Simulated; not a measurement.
Input:

Input:
```yaml
crystal:
  lattice:
    - [4.9829257243, 0.0, 0.0]
    - [-2.4914628621, 4.3153402624, 0.0]
    - [0.0, 0.0, 16.1020079088]
  atoms:
    - { symbol: Rb, position: [0.0, 0.0, 0.0] }
    - { symbol: Rb, position: [0.0, 0.0, 0.5] }
    - { symbol: Rb, position: [0.3333333333, 0.6666666667, 0.75] }
    - { symbol: Rb, position: [0.6666666667, 0.3333333333, 0.25] }
kpoints:
  mp_grid: { grid: [10, 10, 3] }
  band_path:
    path:
      - [[0.0, 0.0, 0.0], [0.5, 0.0, 0.0], [0.3333333333, 0.3333333333, 0.0], [0.0, 0.0, 0.0], [0.0, 0.0, 0.5], [0.5, 0.0, 0.5], [0.3333333333, 0.3333333333, 0.5], [0.0, 0.0, 0.5]]  # Γ-M-K-Γ-A-L-H-A
      - [[0.5, 0.0, 0.5], [0.5, 0.0, 0.0]]  # L-M
      - [[0.3333333333, 0.3333333333, 0.5], [0.3333333333, 0.3333333333, 0.0]]  # H-K
    npoints: 12
basis: { xc_grid: 2 }
hamiltonian:
  xc: pbesol
  pseudopotentials: { kind: paw }
scf:
  n_extra_bands: 8
  convergence: { dr2_threshold: 0.0000000001 }
  occupations: { method: gaussian, width: 0.1 }
checkpoint: { write: metal.run }
output:
  forces: true
  stress: true
  eigenvalues: true
  cutoff_correction: 700 eV
  dos:
    e_range: [-15.0, 12.0]
    de: 0.05
    nscf_kmesh: { grid: [15, 15, 4] }
    projected: { site_lists: { cell: [Rb] } }
```

Output (shortened):

```
Pseudopotential: Rb, paw, valence charge 9
Functional definition: PBEsol
Crystal: 4 atoms, lattice volume = 346.242 Å³
Basis set: ecut = 420 eV, 6791 PW (Γ), exchange–correlation on 72×72×216 points (8 copies of the dense FFT grid, shifted against one another)
Bands: 26, of which v1, the nominal top of the filled ones, is band 18 counted from 1 (17 counted from 0)
Symmetry: 24 space group operations
Space group: P63/mmc (ITA 194), of the structure as read, at distance tolerance 7.0e-5 Å
k-points: 28 of 300
SCF iter   1: F=—  HF=-12867.982661 eV  |F-HF|=—  |Δ(HF+E_count)|=         —  Δρ=5.92e-4  dr2=5.04e-4  ethr=1.77e-3  ⟨swp⟩=9.2  Hψ=3890  notcnv=0  defer=1
preconditioner: auto → Kerker (q_TF=auto, 1.871 Å⁻¹)
SCF iter   2: F=—  HF=-12867.983589 eV  |F-HF|=—  |Δ(HF+E_count)|=   9.28e-4  Δρ=2.68e-4  dr2=1.70e-4  ethr=1.40e-6  ⟨swp⟩=2.5  Hψ=1635  notcnv=0  defer=2
SCF iter   3: F=—  HF=-12867.983664 eV  |F-HF|=—  |Δ(HF+E_count)|=   7.52e-5  Δρ=5.85e-5  dr2=2.82e-5  ethr=4.72e-7  ⟨swp⟩=2.1  Hψ=1147  notcnv=0  defer=2
SCF iter   4: F=—  HF=-12867.983658 eV  |F-HF|=—  |Δ(HF+E_count)|=   5.99e-6  Δρ=2.10e-5  dr2=5.48e-6  ethr=7.84e-8  ⟨swp⟩=1.8  Hψ=699  notcnv=0  defer=2
SCF iter   5: F=—  HF=-12867.983660 eV  |F-HF|=—  |Δ(HF+E_count)|=   2.09e-6  Δρ=1.55e-5  dr2=6.62e-7  ethr=1.52e-8  ⟨swp⟩=1.8  Hψ=712  notcnv=0  defer=2
SCF iter   6: F=—  HF=-12867.983660 eV  |F-HF|=—  |Δ(HF+E_count)|=   6.90e-7  Δρ=2.59e-6  dr2=3.15e-8  ethr=1.84e-9  ⟨swp⟩=2.8  Hψ=1064  notcnv=0  defer=2
SCF iter   7: F=—  HF=-12867.983660 eV  |F-HF|=—  |Δ(HF+E_count)|=   4.47e-9  Δρ=5.22e-7  dr2=4.69e-9  ethr=8.74e-11  ⟨swp⟩=2.1  Hψ=831  notcnv=0  defer=2
SCF iter   8: F=—  HF=-12867.983660 eV  |F-HF|=—  |Δ(HF+E_count)|=  2.24e-10  Δρ=2.20e-7  dr2=3.15e-10  ethr=1.30e-11  ⟨swp⟩=1.9  Hψ=814  notcnv=0  defer=2
SCF iter   9: F=-12867.983660 eV  HF=-12867.983660 eV  |F-HF|=9.09e-12  |Δ(HF+E_count)|=  7.64e-11  Δρ=6.93e-8  dr2=3.23e-11  ethr=1.00e-12  ⟨swp⟩=10.9  Hψ=3603  notcnv=0
SCF 1 converged in 9 iterations: F = -12867.983660 eV  dr2 = 3.23e-11
NSCF: frozen V_eff on 111 k-points
NSCF: frozen V_eff on 81 k-points
SCF converged after 9 iterations
Free energy (F): -12867.983660 eV
Harris-Foulkes:  -12867.983660 eV  (|F-HF|=9.09e-12)
Internal energy: -12867.966497 eV  (E = F + TS)
E sigma→0 (E₀):  -12867.975079 eV
Entropy (-TS):   -0.017163 eV (-4.291 meV/atom)
Estimated correction to a cutoff of 700 eV: -0.000070 eV
Fermi energy:    2.067850 eV
--- Per-component energies (eV) ---
  E_band       = -468.321807
  E_kinetic    = 763.514194
  E_local      = -2799.983957  (includes V_loc(G=0)·N_el)
  E_nonlocal   = 700.695430
  E_hartree    = 778.597556
  E_xc         = -511.099836
  E_vxc        = -537.199521  (∫ρ·V_xc dr)
  E_paw        = -10277.125002  (= ΣΔE_a)
  E_vpaw       = -152.543251  (= ΣTr[D̂ρ^β])
  E_aug_tail   = -0.000005  (compensation charges beyond the density's cutoff)
  E_ewald      = -1523.059561
  E_core_change = 0.494683  (= ΣΔE_core)
  E_smearing   = -0.017163  (= −TS)
  E_closure    = 0.000000  (closes the sum)
  Σ components = -12867.983660   (vs F -12867.983660, Δ=0.00e0)
  [band-id]    e_kinetic+e_local+e_nonlocal+2·e_hartree+e_vxc+e_vpaw+e_augmentation_tail = -468.321997   (vs E_band -468.321807, Δ=-1.90e-4)
--- Forces (eV/Å), atoms counted from 1 ---
  atom   1  Rb     0.00000000     0.00000000     0.00000000
  atom   2  Rb     0.00000000     0.00000000     0.00000000
  atom   3  Rb     0.00000000     0.00000000     0.00000000
  atom   4  Rb     0.00000000     0.00000000     0.00000000
  max |Σ_I F_I| component: 1.16e-17 eV/Å
--- Stress (GPa, compression-positive) ---
        0.001875       0.000000       0.000000
        0.000000       0.001875       0.000000
        0.000000       0.000000       0.001924
  P = ⅓ Tr σ = 0.0019 GPa (0.019 kbar)
--- Band table (eV; the first three rows and the last of 28) ---
  k-point 0: bands = ["-26.7365", "-26.7342", "-26.7336", "-26.7313", "-10.8928", "-10.8359", "-10.8347", "-10.7940", "-10.7940", "-10.7859", "-10.7859", "-10.7856", "-10.7856", "-10.7776", "-10.7776", "-10.7762", "0.0419", "0.7515", "0.7522", "2.2330", …
  k-point 1: bands = ["-26.7361", "-26.7352", "-26.7326", "-26.7316", "-10.8852", "-10.8643", "-10.8059", "-10.7929", "-10.7929", "-10.7899", "-10.7899", "-10.7842", "-10.7817", "-10.7817", "-10.7787", "-10.7787", "0.1245", "0.3668", "1.2514", "1.8177", …
  k-point 2: bands = ["-26.7361", "-26.7339", "-26.7333", "-26.7311", "-10.8891", "-10.8372", "-10.8361", "-10.8018", "-10.7966", "-10.7917", "-10.7913", "-10.7879", "-10.7876", "-10.7857", "-10.7788", "-10.7776", "0.1451", "0.8473", "0.8479", "2.3442", …
  k-point 27: bands = ["-26.7309", "-26.7309", "-26.7301", "-26.7300", "-10.8676", "-10.8653", "-10.8642", "-10.8560", "-10.8453", "-10.8429", "-10.8345", "-10.8300", "-10.8147", "-10.8071", "-10.8033", "-10.7999", "2.4646", "2.6253", "3.0423", "3.0922", …
```

Cost: around 60 core-seconds (rough) on shared cores.

Space group P6_3/mmc (dhcp (α-La type)). The workflow started from a Materials Project entry (that database holds measured and hypothetical structures alike); the Crystallography Open Database copy checked does not list it. It is not the phase usual at ambient conditions (space group No. 229). Symmetry was held in the PBEsol relaxation; its stability against distortions is not shown here. Spin–orbit coupling is left out wherever it is not named.

Potentials: the later of the program's two PAW sets.

The program is a plane-wave DFT code.
